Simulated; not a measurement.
# LiTl6C2O6F2, one structure, two calculations

Cell: a computed structure from the Materials Project (it need not be an observed phase), atoms as given.

```xyz
17
Lattice="6.0894 0.0000 0.0000 0.2215 7.6066 0.0000 0.4294 2.5231 7.6204" Properties=species:S:1:pos:R:3 pbc="T T T"
Li    5.0396    6.0959    4.2562
Tl    1.9531    7.4947    4.2349
Tl    4.6644    6.8476    1.0286
Tl    4.9017    2.9693    3.2722
Tl    1.9538    3.4646    5.7811
Tl    1.7087    4.7491    1.5630
Tl    5.0674    5.2142    7.2531
C     1.9405    1.6328    1.5738
C     4.8800    8.5274    5.6263
O     2.1559    2.2650    0.4395
O     2.1511    7.9437    1.6122
O     1.7422    2.3356    2.6557
O     4.7389    7.7755    6.6764
O     4.6186    2.2165    5.7547
O     5.0608    7.9934    4.4479
F     0.5242    5.2087    4.0678
F     3.6885    5.0791    4.9109
```

Atoms are numbered from 1 in the order listed; like atoms form one site, named after its first atom.

First run. All values are calculated (DFT, PBE, plane waves and PAW, scalar-relativistic, 420 eV cutoff, Γ-centred 6×5×5 k-points, Fermi–Dirac smearing 0.05 eV), not measured.

| site | atom | V_zz (10²¹ V/m²) | η |
| --- | --- | --- | --- |
| Li | 1 | 0.39 | 0.14 |
| Tl2 | 2 | -10.89 | 0.62 |
| Tl3 | 3 | -18.13 | 0.63 |
| Tl6 | 6 | -19.46 | 1.00 |
| Tl7 | 7 | -11.09 | 0.81 |
| C8 | 8 | 2.31 | 0.16 |
| C9 | 9 | 2.38 | 0.07 |
| O10 | 10 | 11.19 | 0.84 |
| O11 | 11 | 10.74 | 0.92 |
| O12 | 12 | 10.79 | 0.86 |
| O13 | 13 | 10.84 | 0.69 |
| O14 | 14 | 10.56 | 0.77 |
| O15 | 15 | 11.79 | 0.93 |
| F17 | 17 | -2.17 | 0.68 |

Second run. The same atoms and settings, except that the cutoff is 350 eV.

Question: Given the first result, estimate the second.

Answer: 

```csv
site,atom,V_zz,η,change of V_zz
Li,1,0.39,0.16,0.00
Tl2,2,-10.89,0.62,0.00
Tl3,3,-18.14,0.63,-0.01
Tl6,6,-19.46,1.00,0.00
Tl7,7,-11.10,0.81,-0.01
C8,8,2.26,0.15,-0.05
C9,9,2.32,0.07,-0.06
O10,10,11.04,0.84,-0.15
O11,11,10.61,0.92,-0.13
O12,12,10.66,0.86,-0.13
O13,13,10.71,0.69,-0.13
O14,14,10.43,0.77,-0.13
O15,15,11.64,0.92,-0.15
F17,17,-2.12,0.67,+0.05
```

The largest change of V_zz is on O15, from 11.79 to 11.64. In per cent, |V_zz| changes by 0 on Tl, -3 to -2 on C, -1 on O, -2 on F (all sites that start above 2). The table leaves out 3 of the 17 sites, with |V_zz| up to 19.54; their tensors move by 0.02 at most along any direction. The statements above cover all sites.

With no gap above 0.1 eV, as in a metal, the gradients can converge slowly in k. Spin–orbit coupling is left out, which by the program's warning shifts gradients at and beside heavy atoms such as Tl by some per cent, and by up to a factor of two. With these PAW files V_zz is typically within 2 to 3 % of all-electron values, but misses above 10 % occur on Li.
For the first run: The largest force is 0.3 eV/Å, so the atoms aren't at the calculated equilibrium and relaxing them would move these values.

Cost: of two timed runs behind this (inputs of 17 atoms), the shorter took 3.3 min of wall time and the longer 4.7 min, on 2 threads of Arm Neoverse V1. Launch command: `dft run input.yaml --threads 2 --pin off --max-ram 5120MiB --backend cpu --events-out ev --progress --plain --runs-dir out`. The hosts were shared with other jobs. The program was a development build.
